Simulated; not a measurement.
Zr (bcc (W type), Im-3m) under volume change, DFT-PBE with PAW potentials, scaled uniformly.

```json
[
 {"V (Å³/atom)": "20.780", "E − E(relaxed) (meV/atom)": "57.3", "P (GPa)": "9.48"},
 {"V (Å³/atom)": "21.466", "E − E(relaxed) (meV/atom)": "24.5", "P (GPa)": "5.96"},
 {"V (Å³/atom)": "22.151", "E − E(relaxed) (meV/atom)": "5.9", "P (GPa)": "2.80"},
 {"V (Å³/atom)": "22.836", "E − E(relaxed) (meV/atom)": "0.0", "P (GPa)": "0.00"},
 {"V (Å³/atom)": "23.521", "E − E(relaxed) (meV/atom)": "5.4", "P (GPa)": "-2.48"},
 {"V (Å³/atom)": "24.206", "E − E(relaxed) (meV/atom)": "20.8", "P (GPa)": "-4.68"},
 {"V (Å³/atom)": "24.891", "E − E(relaxed) (meV/atom)": "45.1", "P (GPa)": "-6.63"}
]
```

Problem. What does a third-order Birch–Murnaghan fit give for V₀, B₀ and B′?

Solution. V₀ = 22.84 Å³/atom, B₀ = 87.7 GPa, B′ = 3.0.

This is a known high-temperature phase of the composition, computed here at zero pressure and temperature. The PBE relaxation kept the symmetry of its start. At this level the phase is mechanically unstable. No spin polarisation was allowed.

Potentials: the later of the program's two PAW sets.
